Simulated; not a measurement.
# Settings compared: ThGe2Pd2

Input:

```yaml
crystal:
  lattice:
    - [0.0, 4.294947, 0.0]
    - [4.294947, 0.0, 0.0]
    - [2.147473, 2.147473, -5.051937]
  atoms:
    - { symbol: Th, position: [0.0, 0.0, 0.0] }
    - { symbol: Pd, position: [0.75, 0.25, 0.5] }
    - { symbol: Pd, position: [0.25, 0.75, 0.5] }
    - { symbol: Ge, position: [0.375, 0.375, 0.25] }
    - { symbol: Ge, position: [0.625, 0.625, 0.75] }
  symmetry: { tolerance: 0.0003 }
kpoints:
  mp_grid: { grid: [5, 5, 5], shift: [0, 0, 0] }
magnetization:
  spin_polarized: false
scf:
  occupations: { method: fermi_dirac }
hamiltonian:
  pseudopotentials: { kind: paw }
  xc: pbe
basis:
  ecutwfc: 420
output:
  forces: true
  stress: true
  eigenvalues: true
```

Run with:

```bash
dft run input.yaml --threads 1 --pin off --max-ram 2560MiB --backend cpu --events-out ev --progress --plain --runs-dir out
```


The smearing width isn't typed, so it takes its default of 0.1 eV.

Output of this run (shortened):

```
Pseudopotentials: kind: paw
Pseudopotential: Th, paw, valence charge 12, recommended cutoff 420 eV (normal), Th.paw
Pseudopotential: Pd, paw, valence charge 18, recommended cutoff 420 eV (normal), Pd.paw
Pseudopotential: Ge, paw, valence charge 14, recommended cutoff 420 eV (normal), Ge.paw
Functional definition: PBE
  exchange = pbe_x(kappa = kappa, mu = beta*pi^2/3)
  correlation = pbe_c(beta = beta)
Crystal: 5 atoms, lattice volume = 93.191 Å³
Basis set: ecut = 420 eV, 1793 PW (Γ), exchange–correlation on 60×60×80 points (8 copies of the dense FFT grid, shifted against one another)
Bands: 46, of which v1, the nominal top of the filled ones, is band 38 counted from 1 (37 counted from 0)
Symmetry: 16 space group operations
Space group: I4/mmm (ITA 139), of the structure as read, at distance tolerance 1.4e-3 Å
[… 7 lines left out …]
Initial density: superposition of atomic densities (neutral atoms: chi_scale 0, normalization atom), corrected by the library's trained network
Functional: x = pbe(κ = 0.804, μ = 0.219515), c = pbe(β = 0.066725)
SCF iter   1: F=—  HF=-35773.305200 eV  Δρ=2.54e-3  dr2=5.98e-3
SCF iter   2: F=—  HF=-35773.305851 eV  Δρ=1.26e-3  dr2=6.28e-4
SCF iter   3: F=—  HF=-35773.306102 eV  Δρ=6.30e-4  dr2=2.49e-4
SCF iter   4: F=—  HF=-35773.306172 eV  Δρ=9.62e-5  dr2=7.21e-6
SCF iter   5: F=—  HF=-35773.306148 eV  Δρ=3.29e-5  dr2=8.48e-7
SCF iter   6: F=—  HF=-35773.306148 eV  Δρ=1.48e-5  dr2=1.73e-7
SCF iter   7: F=-35773.306148 eV  HF=-35773.306148 eV  Δρ=4.30e-6  dr2=3.19e-8
SCF 1 converged in 7 iterations: F = -35773.306148 eV  dr2 = 3.19e-8
SCF converged after 7 iterations
Free energy (F): -35773.306148 eV
Harris-Foulkes:  -35773.306148 eV  (|F-HF|=1.98e-8)
Internal energy: -35773.221435 eV  (E = F + TS)
E sigma→0 (E₀):  -35773.263791 eV
Entropy (-TS):   -0.084713 eV (-16.943 meV/atom)
Fermi energy:    16.623281 eV
--- Per-component energies (eV) ---
  E_band       = -486.592448
  E_kinetic    = 1481.099551
  E_local      = -9660.281752  (includes V_loc(G=0)·N_el)
  E_nonlocal   = 1428.932081
  E_hartree    = 4166.685429
  E_xc         = -881.371728
  E_vxc        = -735.607408  (∫ρ·V_xc dr)
  E_paw        = -23590.287901  (= ΣΔE_a)
  E_vpaw       = -1334.118498  (= ΣTr[D̂ρ^β])
  E_aug_tail   = 0.000998  (compensation charges beyond the density's cutoff)
  E_ewald      = -8717.998114
  E_smearing   = -0.084713  (= −TS)
  Σ components = -35773.306148   (vs F -35773.306148, Δ=0.00e0)
--- Forces (eV/Å), atoms counted from 1 ---
  atom   1  Th     0.000000     0.000000     0.000000
  atom   2  Pd     0.000000    -0.000000    -0.000000
  atom   3  Pd    -0.000000     0.000000     0.000000
  atom   4  Ge     0.000000     0.000000     0.756240
  atom   5  Ge    -0.000000    -0.000000    -0.756240
  max |Σ_I F_I| component: 1.11e-16 eV/Å
--- Stress (GPa, compression-positive) ---
        5.708645      -0.000000      -0.000000
       -0.000000       5.708645      -0.000000
       -0.000000      -0.000000       4.283763
  P = ⅓ Tr σ = 5.2337 GPa (52.337 kbar)
```

The same input was run again with these changes:

1. `kpoints.mp_grid.grid` [5, 5, 5] → [4, 4, 4]; `hamiltonian.hubbard` default → { sites: [{ species: Th, l: f, u_eff: 4.0 }], double_counting: amf }
2. `scf.occupations.method` fermi_dirac → cold; `scf.occupations.width` default → 0.005
3. `scf.mixing.algorithm` default → broyden; `scf.mixing.beta` default → 0.5
4. `basis.ecutrho_ratio` default → 6; `scf.convergence.dr2_threshold` default → 0.0001; `kpoints.mp_grid.grid` [5, 5, 5] → [2, 2, 2]

| run | end | SCF iterations | P (GPa) | max force component (eV/Å) | moment (μB) | ΔE(σ→0) (meV/atom) |
| --- | --- | --- | --- | --- | --- | --- |
| base | converged | 7 | 5.23 | 0.756 | – | 0 |
| 1 | converged | 12 | 5.24 | 0.749 | – | – |
| 2 | converged | 7 | 5.15 | 0.733 | – | 0.64 |
| 3 | converged | 7 | 5.23 | 0.756 | – | 0.00 |
| 4 | converged | 6 | 3.32 | 1.168 | – | -50.21 |

Energies are compared only where functional, datasets, charge and starting cell are the same.

Not properties of the system: run 1 (too coarse or loose: `kpoints.mp_grid.grid` = [4, 4, 4]), run 4 (too coarse or loose: `scf.convergence.dr2_threshold` = 0.0001, `kpoints.mp_grid.grid` = [2, 2, 2]).

Caveats of the base run: no spin-orbit coupling, though heavy elements are present; the k mesh is coarse if the cell is a metal.

Run 4: the SCF threshold is loose for forces.

Time of the base run: 5.5 s on 1 thread of Arm Neoverse V1, on a shared host, peak memory 0.4 GiB, from the program's own first density.
